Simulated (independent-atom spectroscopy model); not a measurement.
X-ray reflectivity of CeO₂ / NbN / Sc / VO₂ / Si

Model calculation of the specular X-ray reflectivity by Parratt recursion with Névot-Croce roughness and Henke factors; no beam divergence or background; θ is the grazing angle of incidence, not 2θ. Photon energy 8047.8 eV; layers from the top.

| layer | density (g/cm³) | thickness (nm) | roughness of its top (nm) |
| --- | --- | --- | --- |
| CeO₂ | 6.73 | 7.87 | 0.82 |
| NbN | 7.32 | 6.93 | 0.36 |
| Sc | 2.59 | 21 | 0.15 |
| VO₂ | 4.56 | 16.5 | 0.14 |
| Si | 2.33 | substrate | 0.37 |

```
θ (°)  log₁₀ R
 0.07    -0.03
 0.09    -0.03
 0.11    -0.04
 0.13    -0.05
 0.15    -0.06
 0.17    -0.07
 0.19    -0.08
 0.21    -0.09
 0.23    -0.11
 0.25    -0.13
 0.27    -0.15
 0.29    -0.17
 0.31    -0.22
 0.33    -0.33
 0.35    -0.37
 0.37    -0.47
 0.39    -0.71
 0.41    -1.03
 0.43    -1.62
 0.45    -3.05
 0.47    -1.75
 0.49    -1.83
 0.51    -1.80
 0.53    -1.38
 0.55    -1.26
 0.57    -1.39
 0.59    -1.62
 0.61    -1.77
 0.63    -1.98
 0.65    -2.49
 0.67    -2.91
 0.69    -2.68
 0.71    -3.06
 0.73    -3.84
 0.75    -2.52
 0.77    -2.23
 0.79    -2.28
 0.81    -2.53
 0.83    -2.68
 0.85    -2.68
```

The reflectivity stays below one half from 0.33° on. Away from its ends the grid shows 4 minima deeper than 0.02 in log₁₀ R, and log₁₀ R is -2.7 at 0.85°.
